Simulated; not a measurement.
**Sn2SeS: relaxed-ion elastic tensor**

These are results of DFT PBE, scalar-relativistic, plane waves, PAW, not measurements. Plane waves to 420 eV; Γ-centred k mesh 8×8×6; fixed occupations. No spin polarisation.

Relaxed structure:
```xyz
4
Lattice="4.2131 0.0000 0.0000 0.0000 4.2131 0.0000 0.0000 0.0000 5.9615" Properties=species:S:1:pos:R:3 pbc="T T T"
Sn    0.0000    0.0000    0.0000
Sn    2.1065    2.1065    2.9808
Se    0.0000    0.0000    2.9808
S     2.1065    2.1065    0.0000
```

The structure comes from a generated guess, relaxed at this level; another structure or a mixture of phases may lie lower. Spin–orbit coupling is left out, which matters for heavy elements.

Problem. Give the relaxed-ion elastic constants (GPa, Voigt order xx yy zz yz xz xy, on the Cartesian axes of the cell above).

Solution.
```
 89.7  50.7  13.1   0.0   0.0   0.0
 50.7  89.7  13.1   0.0   0.0   0.0
 13.1  13.1 126.0   0.0   0.0   0.0
  0.0   0.0   0.0  19.2   0.0   0.0
  0.0   0.0   0.0   0.0  19.2   0.0
  0.0   0.0   0.0   0.0   0.0  56.5
```

Problem. Is the crystal stable against homogeneous strain?

Solution. Yes: the least eigenvalue of the tensor is 19.2 GPa.

Problem. And the moduli of a polycrystal (Hill averages)?

Solution. B = 51 GPa, G = 30 GPa, E = 76 GPa, ν = 0.25.

Cost: the PBE elastic-constant run behind this (4 atoms in its input) took 66 s on one thread of Intel Xeon 6975P-C (Granite Rapids), with a peak memory of 0.66 GiB. Command: `dft run input.yaml --threads 1 --pin off --max-ram 2560MiB --backend cpu --events-out ev --progress --plain --runs-dir out`. The host was shared, and the program was a development build.
